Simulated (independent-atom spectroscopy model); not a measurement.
Simulated for a thin foil from relativistic binary-encounter-Bethe cross sections with tabulated yields, Coster-Kronig feeding and branching; no absorption or detector response. Only a fixed set of main lines is modelled (Kα, Kβ; from Sc Lℓ, Lη, Lα, Lβ1-4,6,15, Lγ1-3; from Gd Mα and Mβ, which are rough), and Siegbahn partners within 80 eV are merged at their weighted mean. Lines under 0.5 % are left out. Conditions: 120 keV beam, spectrum up to 40 keV.

Task: Which composition gives this spectrum?

```csv
energy (keV),relative intensity
1.740,100.0
1.836,2.8
2.377,1.5
2.696,40.4
2.834,14.7
2.906,3.4
3.001,2.7
3.144,1.0
3.364,0.59
4.121,1.3
4.649,34.4
5.042,15.2
5.062,2.3
5.143,3.6
5.384,5.6
5.792,2.5
6.069,1.4
20.074,4.3
20.216,8.1
22.715,2.2
33.034,1.7
33.442,3.1
37.801,0.61
```

In this model the signal per atom, relative to the largest, is 0.825 for the peak at 1.740, 1.00 for the peak at 2.696, 0.850 for the peak at 4.649.

A. LaSi₂Rh₂
B. LaSi₃Rh
C. LaSi₂Rh₃
D. La₂Si₃Rh

Result: B. Assignments: 1.740 Si Kα1,2, 1.836 Si Kβ1,3, 2.377 Rh Lℓ, 2.696 Rh Lα1,2, 2.834 Rh Lβ1, 2.906 Rh Lβ3,4, 3.001 Rh Lβ2,15, 3.144 Rh Lγ1, 3.364 Rh Lγ2,3, 4.121 La Lℓ, 4.649 La Lα1,2, 5.042 La Lβ1, 5.062 La Lβ4, 5.143 La Lβ3, 5.384 La Lβ2,15, 5.792 La Lγ1, 6.069 La Lγ2,3, 20.074 Rh Kα2, 20.216 Rh Kα1, 22.715 Rh Kβ1,3, 33.034 La Kα2, 33.442 La Kα1, 37.801 La Kβ1. Intensity over signal per atom gives Si 100.0/0.825 ≈ 120, Rh 40.4/1.00 ≈ 40, La 34.4/0.850 ≈ 40, in the ratio 3 : 1 : 1.
